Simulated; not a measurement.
With the unnamed program at the r²SCAN level (PAW), ZnCu₂GeS₄ in the tetragonal phase (I-4; Pearson symbol tI16) relaxes to a = 5.307 Å, c = 10.527 Å. Cu on 2a has 4 nearest neighbours from 2.30 Å (tetrahedral); Cu on 2c has 4 nearest neighbours from 2.28 Å (tetrahedral); Zn has 4 nearest neighbours from 2.33 Å (tetrahedral); Ge has 4 nearest neighbours from 2.26 Å (tetrahedral). Against the elements it lies at -0.57 eV/atom, with no fitted shifts.

The Kohn–Sham gap is 1.02 eV (direct). The valence maximum lies at Γ and the conduction minimum at Γ. HSE06 on the same cell gives 1.91 eV. Gap from r²SCAN with spin–orbit coupling: 1.01 eV. Electrons at the band edge weigh 0.18 mₑ (isotropic). The hole mass is 0.22, 0.93, 0.93 mₑ (principal values).

The bulk modulus is 82.8 GPa. The relaxed-ion elastic constants in GPa are C11 = 113, C12 = 66.4, C13 = 67.9, C33 = 115, C44 = 51.8, C66 = 52.5, C16 = 0.5. The elastic constants imply a Debye temperature near 368 K. Without the LO–TO term the highest mode at Γ lies at 367 cm⁻¹. Bader charges are Cu +0.54 to +0.55, Zn +0.95, Ge +1.36, S -0.85 e.

The r²SCAN relaxation kept the symmetry of its start. The run is not spin-polarised. The references are the lowest solids computed at this level, not always the standard phases. Scalar-relativistic: spin–orbit coupling is off unless named, which matters more the heavier the elements.

Potentials: the later of the program's two PAW sets.
